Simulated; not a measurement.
La2AlCo2C, one structure, two calculations

Cell: a structure deposited in the COD whose atoms were relaxed with PBE, the cell held.

Space group Immm (No. 71); a = 4.1841, b = 6.1161, c = 9.0910 Å.

| site | Wyckoff | site symmetry | x | y | z |
| --- | --- | --- | --- | --- | --- |
| La | 4j | mm2 | 0.5000 | 0.0000 | 0.1912 |
| Al | 2c | mmm | 0.0000 | 0.0000 | 0.5000 |
| Co | 4g | m2m | 0.0000 | 0.2896 | 0.0000 |
| C | 2a | mmm | 0.0000 | 0.0000 | 0.0000 |

One atom of each set is listed; the run and its k-mesh use a cell of 6 atoms with edges of 5.86, 5.86, 5.86 Å.

First run. All values are calculated (DFT, PBE, plane waves and PAW, scalar-relativistic, collinear spin, 420 eV cutoff, Γ-centred 10×10×10 k-points, Fermi–Dirac smearing 0.05 eV), not measured. Start moments as typed (μB): 2 on each Co, none on the rest.

```tsv
site	V_zz (10²¹ V/m²)	η
La	11.43	0.59
Al	-4.05	0.56
Co	-4.49	0.66
C	-3.41	0.04
```

Second run. The same atoms and settings, except that the functional is r2SCAN and the cutoff is 500 eV.

Problem. Given the first result, estimate the second.

Solution. 

```csv
site,V_zz,η,change of V_zz
La,12.32,0.66,+0.89
Al,-3.82,0.55,+0.23
Co,-4.55,0.70,-0.06
C,-3.51,0.03,-0.10
```

The largest change of V_zz is on La, from 11.43 to 12.32. In per cent, |V_zz| changes by +8 on La, -6 on Al, +1 on Co, +3 on C (all sites that start above 2).

With no gap above 0.1 eV, as in a metal, the gradients can converge slowly in k. Without spin–orbit coupling (the program notes it for La) the gradients can shift by some per cent, and by up to a factor of two, as the program warns. The start moments die out, and the run ends without spin.
For the first run: With these PAW files V_zz is typically within 2 to 3 % of all-electron values, but misses above 10 % occur on Co.
For the second run: The program didn't check the stability of this electronic state in full, so a lower one may lie near. With these PAW files V_zz is typically within 2 to 3 % of all-electron values, but misses above 10 % occur on Al, Co.

Of two timed runs behind this (inputs of 6 atoms), the shorter needed 11 min of wall time and the longer 13 min, on one thread of Arm Neoverse V1. Launch command: `dft run input.yaml --threads 1 --pin off --max-ram 3072MiB --backend cpu --events-out ev --progress --plain --runs-dir out`. The hosts were shared, and the program was a development build.
